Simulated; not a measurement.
TiSeS:
```xyz
3
Lattice="3.4804 0.0000 0.0000 -1.7402 3.0141 0.0000 0.0000 0.0000 6.7153" Properties=species:S:1:pos:R:3 pbc="T T T"
Ti     0.0000     2.0094     6.6201
Se     1.7402     1.0047     1.5262
S      0.0000     0.0000     5.2844
```

Relaxed with PBE. Special points in fractions of this cell's reciprocal vectors: Γ (0.000, 0.000, 0.000); M (0.500, 0.000, 0.000); K (0.333, 0.333, 0.000); A (0.000, 0.000, 0.500); L (0.500, 0.000, 0.500); H (0.333, 0.333, 0.500).

Problem. List the band energies nearest the Fermi level at these points for PBE in a plane-wave PAW code.

Solution. In eV from the Fermi level; about four levels below and three above (degenerate sets whole), none deeper than 8.9 eV; points with the same levels are listed once.

| k | below | above |
|---|---|---|
| Γ | -4.88 -2.74 -2.74 -0.96 | 0.32 0.32 0.40 0.40 |
| M | -2.87 -2.74 -2.19 -1.20 | 0.08 1.34 1.70 |
| K | -3.93 -2.66 -2.56 -2.37 | 1.05 1.39 1.57 |
| A | -4.35 -2.73 -2.73 -2.04 | 0.29 0.29 0.40 0.40 |
| L | -2.77 -1.78 -1.14 -0.03 | 1.34 1.68 3.34 |
| H | -4.02 -2.82 -2.37 -2.28 | 1.04 1.30 1.42 |

Space group P3m1. The first step of the workflow began from a Materials Project structure, measured or hypothetical; the Crystallography Open Database copy checked does not list it. Whether it is the stable phase at ambient conditions was not checked. The PBE relaxation kept the symmetry of its start; its stability against distortions is not shown here. The run is not spin-polarised. A crystal of weakly bound layers computed without a dispersion correction: the cell and the soft elastic constants depend strongly on that. Spin–orbit coupling is left out wherever it is not named.

Potentials: the later of the program's two PAW sets.
